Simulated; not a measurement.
Sb (diamond, space group No. 227) at seven volumes, the unnamed program at the PBEsol level (PAW), scaled uniformly. One row is withheld.

```tsv
V (Å³/atom)	P (GPa)
36.950	3.98
38.168	?
39.386	1.13
40.605	0.00
41.823	-0.97
43.041	-1.79
44.259	-2.51
```

Problem. Fit the shown pressures and predict the withheld one.

Solution. Third-order Birch–Murnaghan: P = (3/2)B₀(x^(7/2) − x^(5/2))[1 + (3/4)(B′ − 4)(x − 1)] with x = (V₀/V)^(2/3). Least squares on the six rows gives V₀ = 40.606 Å³/atom, B₀ = 34.74 GPa, B′ = 4.11. At V = 38.168, x = 1.0421 and P = 2.44 GPa. The run itself gave 2.45 GPa.

Space group Fd-3m (diamond). The start of the workflow was typed in or built on a structure type; neither database checked (COD, Materials Project) lists it. It is not the phase usual at ambient conditions (space group No. 166). Symmetry was held in the PBEsol relaxation. At this level the phase is mechanically unstable. Scalar-relativistic: spin–orbit coupling is off unless named, which matters more the heavier the elements.

Potentials: the earlier of the program's two PAW sets. The files were generated under PBE; for other functionals the program regenerates the frozen cores, and for LDA and PBEsol the local potential too.
